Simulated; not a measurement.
A run. Input:

Input:
```yaml
crystal:
  lattice:
    - [4.1806253598, 0.0, 0.0]
    - [0.0, 4.1806253598, 0.0]
    - [0.0, 0.0, 4.1806253598]
  atoms:
    - { symbol: O, position: [0.0, 0.5, 0.5] }
    - { symbol: O, position: [0.5, 0.0, 0.5] }
    - { symbol: O, position: [0.5, 0.5, 0.0] }
    - { symbol: Ba, position: [0.0, 0.0, 0.0] }
    - { symbol: Zr, position: [0.5, 0.5, 0.5] }
kpoints:
  mp_grid: { grid: [7, 7, 7] }
  band_path:
    path:
      - [[0.0, 0.0, 0.0], [0.0, 0.5, 0.0], [0.5, 0.5, 0.0], [0.0, 0.0, 0.0], [0.5, 0.5, 0.5], [0.0, 0.5, 0.0]]  # Γ-X-M-Γ-R-X
      - [[0.5, 0.5, 0.5], [0.5, 0.5, 0.0]]  # R-M
      - [VBM, CBM]
    npoints: 18
basis: { xc_grid: 2 }
hamiltonian:
  xc: pbesol
  pseudopotentials: { kind: paw }
scf:
  n_extra_bands: 10
  convergence: { dr2_threshold: 0.0000000001 }
  occupations: { method: fixed }
checkpoint: { write: static.run }
output:
  forces: true
  stress: true
  eigenvalues: true
  cutoff_correction: 700 eV
  dos:
    e_range: [-15.0, 12.0]
    de: 0.05
    nscf_kmesh: { grid: [10, 10, 10] }
    projected: { site_lists: { cell: [Ba, O, Zr] } }
```

Output (shortened):

```
Pseudopotential: O, paw, valence charge 6
Pseudopotential: Ba, paw, valence charge 10
Pseudopotential: Zr, paw, valence charge 12
Functional definition: PBEsol
Crystal: 5 atoms, lattice volume = 73.067 Å³
Basis set: ecut = 420 eV, 1365 PW (Γ), exchange–correlation on 60×60×60 points (8 copies of the dense FFT grid, shifted against one another)
Bands: 30, of which v1, the nominal top of the filled ones, is band 20 counted from 1 (19 counted from 0)
Symmetry: 48 space group operations
Space group: Pm-3m (ITA 221), of the structure as read, at distance tolerance 4.2e-5 Å
k-points: 20 of 343
SCF iter   1: F=—  HF=-11683.032493 eV  |F-HF|=—  |Δ(HF+E_count)|=         —  Δρ=1.57e-2  dr2=1.55e-1  ethr=1.77e-3  ⟨swp⟩=4.8  Hψ=2484  notcnv=0  defer=129
preconditioner: auto → Resta (q_TF=auto, 2.468 Å⁻¹)
SCF iter   2: F=—  HF=-11682.996137 eV  |F-HF|=—  |Δ(HF+E_count)|=   3.64e-2  Δρ=4.88e-3  dr2=1.19e-2  ethr=3.88e-4  ⟨swp⟩=2.1  Hψ=1057  notcnv=0  defer=150
SCF iter   3: F=—  HF=-11682.993385 eV  |F-HF|=—  |Δ(HF+E_count)|=   2.75e-3  Δρ=1.16e-3  dr2=7.80e-4  ethr=2.97e-5  ⟨swp⟩=2.9  Hψ=856  notcnv=0  defer=155
SCF iter   4: F=—  HF=-11682.993362 eV  |F-HF|=—  |Δ(HF+E_count)|=   2.28e-5  Δρ=1.97e-4  dr2=1.42e-5  ethr=1.95e-6  ⟨swp⟩=2.5  Hψ=987  notcnv=0  defer=155
SCF iter   5: F=—  HF=-11682.993371 eV  |F-HF|=—  |Δ(HF+E_count)|=   9.12e-6  Δρ=5.16e-5  dr2=1.97e-6  ethr=3.55e-8  ⟨swp⟩=2.0  Hψ=928  notcnv=0  defer=123
SCF iter   6: F=—  HF=-11682.993372 eV  |F-HF|=—  |Δ(HF+E_count)|=   7.75e-7  Δρ=1.14e-5  dr2=1.00e-7  ethr=4.93e-9  ⟨swp⟩=2.3  Hψ=864  notcnv=0  defer=102
SCF iter   7: F=—  HF=-11682.993372 eV  |F-HF|=—  |Δ(HF+E_count)|=   8.61e-8  Δρ=1.90e-6  dr2=3.56e-9  ethr=2.51e-10  ⟨swp⟩=2.2  Hψ=876  notcnv=0  defer=102
SCF iter   8: F=-11682.993372 eV  HF=-11682.993372 eV  |F-HF|=9.09e-12  |Δ(HF+E_count)|=   1.06e-9  Δρ=1.64e-7  dr2=1.90e-11  ethr=1.00e-12  ⟨swp⟩=12.6  Hψ=4620  notcnv=0
SCF 1 converged in 8 iterations: F = -11682.993372 eV  dr2 = 1.90e-11
NSCF: frozen V_eff on 20 k-points
NSCF: frozen V_eff on 20 k-points
NSCF: frozen V_eff on 20 k-points
NSCF: frozen V_eff on 20 k-points
NSCF: frozen V_eff on 4 k-points
NSCF: frozen V_eff on 6 k-points
NSCF: frozen V_eff on 6 k-points
NSCF: frozen V_eff on 5 k-points
NSCF: frozen V_eff on 11 k-points
NSCF: frozen V_eff on 3 k-points
NSCF: frozen V_eff on 8 k-points
NSCF: frozen V_eff on 2 k-points
NSCF: frozen V_eff on 129 k-points
NSCF: frozen V_eff on 56 k-points
SCF converged after 8 iterations
Free energy (F): -11682.993372 eV
Harris-Foulkes:  -11682.993372 eV  (|F-HF|=9.09e-12)
Internal energy: -11682.993372 eV  (E = F + TS)
E sigma→0 (E₀):  -11682.993372 eV
Estimated correction to a cutoff of 700 eV: -0.020538 eV
Fermi energy:    9.717612 eV
--- Per-component energies (eV) ---
  E_band       = -91.308966
  E_kinetic    = 1031.514997
  E_local      = -1928.733519  (includes V_loc(G=0)·N_el)
  E_nonlocal   = 279.852035
  E_hartree    = 680.772028
  E_xc         = -550.301331
  E_vxc        = -612.197714  (∫ρ·V_xc dr)
  E_paw        = -8495.847019  (= ΣΔE_a)
  E_vpaw       = -223.296204  (= ΣTr[D̂ρ^β])
  E_aug_tail   = 0.007365  (compensation charges beyond the density's cutoff)
  E_ewald      = -2700.680946
  E_core_change = 0.423017  (= ΣΔE_core)
  E_smearing   =  0.000000  (= −TS)
  E_closure    = 0.000000  (closes the sum)
  Σ components = -11682.993372   (vs F -11682.993372, Δ=0.00e0)
  [band-id]    e_kinetic+e_local+e_nonlocal+2·e_hartree+e_vxc+e_vpaw+e_augmentation_tail = -91.308983   (vs E_band -91.308966, Δ=-1.71e-5)
--- Forces (eV/Å), atoms counted from 1 ---
  atom   1  O      0.00000000     0.00000000     0.00000000
  atom   2  O      0.00000000     0.00000000     0.00000000
  atom   3  O      0.00000000     0.00000000     0.00000000
  atom   4  Ba     0.00000000     0.00000000     0.00000000
  atom   5  Zr     0.00000000     0.00000000     0.00000000
  max |Σ_I F_I| component: 0.0 eV/Å
--- Stress (GPa, compression-positive) ---
       -0.001737       0.000000       0.000000
        0.000000      -0.001737       0.000000
        0.000000       0.000000      -0.001737
  P = ⅓ Tr σ = -0.0017 GPa (-0.017 kbar)
--- Band table (eV; the first three rows and the last of 20) ---
  k-point 0: bands = ["-37.0178", "-15.3061", "-15.2403", "-15.2403", "-15.2403", "-6.4950", "-6.2142", "-6.2142", "-0.4500", "-0.4500", "-0.4500", "8.3473", "8.3473", "8.3473", "8.7486", "8.7486", "8.7486", "9.5912", "9.5912", "9.5912", "12.9486", "12.9486", …
  k-point 1: bands = ["-37.0172", "-15.4011", "-15.2389", "-15.2389", "-15.1834", "-6.4956", "-6.2098", "-6.0747", "-0.4362", "-0.4362", "-0.4094", "8.0186", "8.2754", "8.2754", "8.5597", "8.5597", "8.6024", "9.0600", "9.5223", "9.5223", "13.0113", "13.4161", …
  k-point 2: bands = ["-37.0158", "-15.5368", "-15.2356", "-15.2356", "-15.1291", "-6.5836", "-6.1999", "-5.6510", "-0.4049", "-0.4049", "-0.3189", "7.0649", "8.0820", "8.0820", "8.2292", "8.2292", "8.3120", "8.3592", "9.4213", "9.4213", "13.1655", "14.4487", …
  k-point 19: bands = ["-37.0084", "-15.4749", "-15.4727", "-15.4727", "-15.1706", "-5.3311", "-5.2879", "-5.2879", "-0.9316", "-0.9316", "-0.8584", "6.1482", "6.1482", "6.3771", "7.1165", "7.2635", "7.2635", "9.6513", "9.6513", "9.7176", "15.7952", …
```

Cost: about 24 core-seconds (a rough figure) on shared cores.

The cell was relaxed with PBEsol under the symmetry of its start. The run is not spin-polarised. Spin–orbit coupling is left out wherever it is not named.

Potentials: the later of the program's two PAW sets.

The program is a plane-wave DFT code.
